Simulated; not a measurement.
Given:

LiGeN:
Space group P6₃mc (No. 186); a = 3.0157 Å, b = 3.0157 Å, c = 9.4309 Å, α = 90.00°, β = 90.00°, γ = 120.00°

```
atom  site  symmetry       x       y       z
----  ----  --------  ------  ------  ------
Li      2b       3m.  0.3333  0.6667  0.2416
Ge      2a       3m.  0.0000  0.0000  0.4986
N       2b       3m.  0.6667  0.3333  0.1044
```

This is the PBE-relaxed structure.

### Question
All from DFT-PBE with PAW potentials, unless another level is named. Predict the formation energy from the elements (no fitted shifts).

### Answer
-0.28 eV/atom.

### Question
And the weight of the valence-edge state by species (Voronoi cells)?

### Answer
N 58 %, Ge 29 %, Li 13 %.

### Question
And the weight of the conduction-edge state by species (Voronoi cells)?

### Answer
Ge 43 %, N 30 %, Li 27 %.

Space group P6_3mc. The first step of the workflow began from a Materials Project structure, measured or hypothetical; the Crystallography Open Database copy checked does not list it. Whether it is the stable phase at ambient conditions was not checked. Symmetry was held in the PBE relaxation; its stability against distortions is not shown here. The references are the lowest solids computed at this level, not always the standard phases (solids in place of the gases).

Potentials: the later of the program's two PAW sets.
